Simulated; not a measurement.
Input file:

```yaml
crystal:
  lattice:
    - [4.096257071, 0.0, 0.0]
    - [0.0, 4.096257071, 0.0]
    - [0.0, 0.0, 4.096257071]
  atoms:
    - { symbol: Ba, position: [0.0, 0.0, 0.0] }
    - { symbol: Pd, position: [0.5, 0.5, 0.5] }
    - { symbol: O, position: [0.0, 0.5, 0.5] }
    - { symbol: O, position: [0.5, 0.0, 0.5] }
    - { symbol: O, position: [0.5, 0.5, 0.0] }
basis:
  ecutwfc: 500
kpoints:
  mp_grid: { grid: [10, 10, 10] }
  band_path:
    path:
      - [[0.0, 0.0, 0.0], [0.0, 0.5, 0.0], [0.5, 0.5, 0.0], [0.0, 0.0, 0.0], [0.5, 0.5, 0.5], [0.0, 0.5, 0.0]]
      - [[0.5, 0.5, 0.5], [0.5, 0.5, 0.0]]
    npoints: 14
hamiltonian:
  xc: r2scan
scf:
  occupations: { method: gaussian, width: 0.1 }
output:
  forces: true
  stress: true
  eigenvalues: true
  populations: true
  dos: { projected: true, de: 0.02, nscf_kmesh: { grid: [15, 15, 15] } }
  bader: true
```

It can be run as
```bash
dft run input.yaml --threads 1 --pin off --backend cpu --events-out ev --progress --plain --runs-dir out  # memory cap (--max-ram) not shown
```

All numbers below come from an electronic-structure code, DFT r2SCAN, scalar-relativistic, plane waves, PAW.

Part of what the program printed, abridged (final results; tables in files aren't shown):

```
SCF 1 converged in 8 iterations: F = -14655.552641 eV  dr2 = 7.83e-8
SCF converged after 8 iterations
Free energy (F): -14655.552641 eV
Harris-Foulkes:  -14655.552641 eV  (|F-HF|=4.11e-9)
Internal energy: -14655.524272 eV  (E = F + TS)
E sigma→0 (E₀):  -14655.538456 eV
Entropy (-TS):   -0.028369 eV (-5.674 meV/atom)
Fermi energy:    10.294142 eV
--- Per-component energies (eV) ---
  E_band       = -304.030633
  E_kinetic    = 1201.245301
  E_local      = -3969.822370  (includes V_loc(G=0)·N_el)
  E_nonlocal   = 415.434904
  E_hartree    = 1592.774691
  E_xc         = -536.315826
  E_vxc        = -694.515675  (∫ρ·V_xc dr)
  E_paw        = -9498.836286  (= ΣΔE_a)
  E_vpaw       = -485.985480  (= ΣTr[D̂ρ^β])
  E_aug_tail   = 0.003069  (compensation charges beyond the density's cutoff)
  E_vtau       = 44.069578  (kinetic-family band-sum trace: ∫τ·v_τ [+ j·A + Jᵃ·Aᵃ] dr)
  E_ewald      = -3859.530261
  E_core_change = -0.477493  (= ΣΔE_core)
  E_smearing   = -0.028369  (= −TS)
--- Forces (eV/Å), atoms counted from 1 ---
  atom   1  Ba     0.00000000     0.00000000     0.00000000
  atom   2  Pd     0.00000000     0.00000000     0.00000000
  atom   3  O      0.00000000     0.00000000     0.00000000
  atom   4  O      0.00000000     0.00000000     0.00000000
  atom   5  O      0.00000000     0.00000000     0.00000000
--- Stress (GPa, compression-positive) ---
       -4.295575       0.000000       0.000000
        0.000000      -4.295575       0.000000
        0.000000       0.000000      -4.295575
  P = ⅓ Tr σ = -4.2956 GPa (-42.956 kbar)
--- Band table (eV; the first three rows and the last of 56) ---
  k-point 0: bands = ["-77.5861", "-42.3973", "-42.3973", "-42.3973", "-15.3750", "-8.0572", "-7.4034", "-7.4034", "-0.1295", "-0.1295", "-0.1295", "7.0784", "7.0784", "7.0784", "7.1653", "7.1653", "7.1653", "8.8389", "8.8389", "8.8389", "8.8945", "8.8945", "9.5535", "9.5535", "9.5535", "15.7699", "15.7699", "17.1309"]
  k-point 1: bands = ["-77.5861", "-42.3976", "-42.3973", "-42.3973", "-15.3665", "-8.0536", "-7.4013", "-7.4010", "-0.1172", "-0.1172", "-0.1060", "6.5660", "6.9556", "6.9556", "7.1569", "7.1569", "7.1677", "8.7737", "8.8118", "8.8951", "8.9268", "8.9268", "9.5739", "9.5739", "10.0230", "15.9258", "15.9466", "17.3644"]
  k-point 2: bands = ["-77.5861", "-42.3983", "-42.3973", "-42.3973", "-15.3442", "-8.0580", "-7.3959", "-7.3777", "-0.0848", "-0.0848", "-0.0446", "5.6434", "6.7243", "6.7243", "7.0901", "7.0901", "7.1741", "8.5868", "8.6129", "8.8959", "9.0349", "9.0349", "9.7095", "9.7095", "10.8424", "16.3401", "16.4316", "18.0339"]
  k-point 55: bands = ["-77.5861", "-42.3999", "-42.3999", "-42.3999", "-15.1699", "-7.2666", "-7.2666", "-7.2666", "-0.7163", "-0.7163", "-0.7163", "3.8741", "3.8741", "4.4818", "5.8925", "5.8925", "5.8925", "9.8343", "9.8343", "9.8343", "10.6181", "10.6181", "10.6181", "14.5744", "14.5744", "17.2163", "17.2163", "17.2163"]
--- Löwdin populations: 5 sites ---
  site symbol q [e]
     0     Ba      8.3174
     1     Pd     16.2159
     2      O      6.9919
     3      O      6.9919
     4      O      6.9919
  spilling = 0.010671 (of n_electrons = 46.000000)
--- Bader charges: 5 sites ---
  site symbol charge [e]  shift [e]
     0     Ba      1.6119     0.0000
     1     Pd      1.4279     0.0010
     2      O     -1.0133     0.0003
     3      O     -1.0133     0.0003
     4      O     -1.0133     0.0003
  estimated error of the sums over rays = 3.4e-4 e
```

The calculation finished and met its thresholds.

Spin polarisation was left out, and a magnetic state may lie lower.

Run time: the r2SCAN single point behind this (5 atoms in its input) took 87 s (wall time) on one thread (processor not recorded). The program was a development build.
